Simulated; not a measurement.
ZrTlCuS₃ in space group Cmcm (No. 63; Pearson symbol oS24) at seven volumes, plane-wave PAW LDA, shape and atoms relaxed at each. One row is withheld.

```
V (Å³/atom)  P (GPa)
-----------  -------
18.027          6.21
18.621          3.74
19.215          1.69
19.809          0.00
20.404         -1.40
20.998         -2.54
21.592             ?
```

Q: Fit the shown pressures and predict the withheld one.

A: Third-order Birch–Murnaghan: P = (3/2)B₀(x^(7/2) − x^(5/2))[1 + (3/4)(B′ − 4)(x − 1)] with x = (V₀/V)^(2/3). Least squares on the six rows gives V₀ = 19.809 Å³/atom, B₀ = 51.09 GPa, B′ = 5.40. At V = 21.592, x = 0.9442 and P = -3.49 GPa. The run itself gave -3.49 GPa.

The first step of the workflow began from a Materials Project structure, measured or hypothetical; the Crystallography Open Database copy checked does not list it. Its standing as an ambient phase is unchecked. The LDA relaxation kept the symmetry of its start; its stability against distortions is not shown here. No spin polarisation was allowed. The crystal is built of Zr–Cu–S layers held together by Tl⁺ ions; no dispersion correction was added. Scalar-relativistic: spin–orbit coupling is off unless named, which matters more the heavier the elements.

Potentials: the later of the program's two PAW sets.
